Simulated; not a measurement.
TiO2, DFT, LDA, PAW with the program's default frozen-core files, scalar-relativistic, run on 2 threads of Intel(R) Xeon(R) 6975P-C (Granite Rapids) on a shared host.

The geometry is COD entry 9009086, unchecked; take it as a test cell. The listed cell was then made from it by scaling, straining or moving an atom.

Command: `dft run input.yaml --threads 2 --pin off --max-ram 8192MiB --backend cpu --events-out ev --progress --plain --runs-dir out`

```yaml
crystal:
  lattice:
    - [-1.8592525, 1.9068225, 4.757]
    - [1.9068225, -1.8592525, 4.757]
    - [1.8781775, 1.8781775, -4.738075]
  atoms:
    - { symbol: Ti, position: [0.0, 0.0, 0.0] }
    - { symbol: Ti, position: [0.75, 0.25, 0.5] }
    - { symbol: O, position: [0.2066, 0.2066, 0.0] }
    - { symbol: O, position: [0.9566, 0.4566, 0.5] }
    - { symbol: O, position: [0.5434, 0.0434, 0.5] }
    - { symbol: O, position: [0.7934, 0.7934, 0.0] }
kpoints:
  mp_grid: { grid: [13, 13, 13] }
scf:
  occupations: { method: fermi_dirac, width: 0.08 }
hamiltonian:
  xc: lda
  pseudopotentials: { kind: paw }
output:
  forces: true
  stress: true
  eigenvalues: true
  efg: { contact_densities: true }
```

**Question.** How large is the problem that the program sets up?

**Answer.** 595 irreducible k-points, 1311 plane waves at Γ, 30 bands.

**Question.** Estimate the wall time and the peak memory.

**Answer.** 19 s of wall time for 8 SCF iterations, with a peak of 1.1 GiB. Times on shared machines scatter by tens of per cent.

**Question.** And the same cell and mesh by crystal-made all-electron datasets, asked for forces, stress, eigenvalues, efg, on the same hardware?

**Answer.** 110 s, peak memory 4.4 GiB.
